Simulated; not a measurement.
## BiTe: Field gradients at the nuclei

The cell is a structure deposited in the COD, atoms as given.

```cif
data_BiTe
_symmetry_space_group_name_H-M 'P-3m1'
_symmetry_Int_Tables_number 164
_cell_length_a 4.4220
_cell_length_b 4.4220
_cell_length_c 24.0500
_cell_angle_alpha 90.000
_cell_angle_beta 90.000
_cell_angle_gamma 120.000
loop_
_atom_site_label
_atom_site_type_symbol
_atom_site_symmetry_multiplicity
_atom_site_Wyckoff_symbol
_atom_site_fract_x
_atom_site_fract_y
_atom_site_fract_z
Bi1 Bi 2 c 0.0000 0.0000 0.1252
Bi3 Bi 2 d 0.3333 0.6667 0.2922
Bi5 Bi 2 d 0.6667 0.3333 0.4593
Te7 Te 2 d 0.3333 0.6667 0.0530
Te9 Te 2 d 0.6667 0.3333 0.2111
Te11 Te 2 c 0.0000 0.0000 0.3631
```

One atom of each set is listed.

Level of theory: DFT, PBE, plane waves and PAW (field gradients read without the response of the frozen cores, which leaves them typically 4 to 6 % off), scalar-relativistic, 420 eV cutoff, Γ-centred 8×8×2 k-points, Fermi–Dirac smearing 0.05 eV.

Conventions: |V_zz| ≥ |V_yy| ≥ |V_xx|, η = (V_xx − V_yy)/V_zz, C_Q = eQV_zz/h.

²⁰⁹Bi: I = 9/2, Q = -516.0 mb. Nuclear quadrupole moments: year-2017 set (Pyykkö).

| site | atoms | first shell | V_xx, V_yy, V_zz (10²¹ V/m²) | η | C_Q (MHz) |
| --- | --- | --- | --- | --- | --- |
| Bi1 | 2 | 6 Te at 3.09–3.28 Å | -0.64, -0.64, 1.28 | 0.00 | -15.9 |
| Bi3 | 2 | 6 Te at 3.07–3.21 Å | -1.05, -1.05, 2.10 | 0.00 | -26.2 |
| Bi5 | 2 | 3 Bi at 3.22 Å, 3 Te at 3.45 Å | -6.16, -6.16, 12.32 | 0.00 | -154 |
| Te7 | 2 | 3 Bi at 3.09 Å, 3 Te at 3.61 Å | 0.11, 0.11, -0.21 | 0.00 | – |
| Te9 | 2 | 6 Bi at 3.21–3.28 Å | -3.87, -3.87, 7.75 | 0.00 | – |
| Te11 | 2 | 6 Bi at 3.07–3.45 Å | -0.14, -0.14, 0.29 | 0.00 | – |

An axis of threefold or higher order runs through Bi1, Bi3, Bi5, Te7, Te9 and Te11, so V_zz lies along it and η is zero.

Te has no stable isotope with a ground-state quadrupole moment in the table, so no C_Q is given.

The largest force is 1.3 eV/Å, so the atoms aren't at the calculated equilibrium and relaxing them would move these values. The run finds no gap above 0.1 eV (a metal, or nearly one), so the gradients can move by 10 % or more with the k-mesh. Spin–orbit coupling is left out, which by the program's warning shifts gradients at and beside heavy atoms such as Bi by some per cent, and by up to a factor of two.

The run took 57 s of wall time (57 s of CPU time) and 1.1 GiB at its peak, on 1 thread of Intel Xeon 6975P-C (Granite Rapids) (x86_64; 8 cores open to the job, memory cap 3.0 GiB, no GPU), a shared host with a load of 0.6 a core.
